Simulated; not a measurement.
### Question
Each is relaxed and computed with plane-wave PAW r²SCAN. Which is the only one with a gap?
A) RbAg3S2, C2/m (Pearson symbol mS24)
B) Sr3Al2Ge4, C2/m (Pearson symbol mS18)
C) EuAgP, P6_3/mmc (Ag on 2d, P on 2c, Eu on 2a)
D) Y2Al3Si2, C2/m (Y on 4i, Al on 4i, Al on 2a, Si on 4i)

### Answer
A, RbAg3S2, C2/m (Pearson symbol mS24). RbAg3S2: gap 0.58 eV (indirect); Y2Al3Si2: metal; Sr3Al2Ge4: metal; EuAgP: metal. Caveat: open 4f shells can settle in a state that is not the lowest. Spin orders computed, not proven ground states: EuAgP, P6_3/mmc (Ag on 2d, P on 2c, Eu on 2a) ferromagnetic. Standing as an ambient phase not checked: RbAg3S2, C2/m (Pearson symbol mS24); Y2Al3Si2, C2/m (Y on 4i, Al on 4i, Al on 2a, Si on 4i); Sr3Al2Ge4, C2/m (Pearson symbol mS18); EuAgP, P6_3/mmc (Ag on 2d, P on 2c, Eu on 2a). All cells were relaxed under the symmetry of their starts (and spin orders); stability against distortions was not tested throughout. Rows with no word on spin ran without spin polarisation. No Hubbard U is applied. Spin–orbit coupling is left out wherever it is not named.

Potentials: the later of the program's two PAW sets.
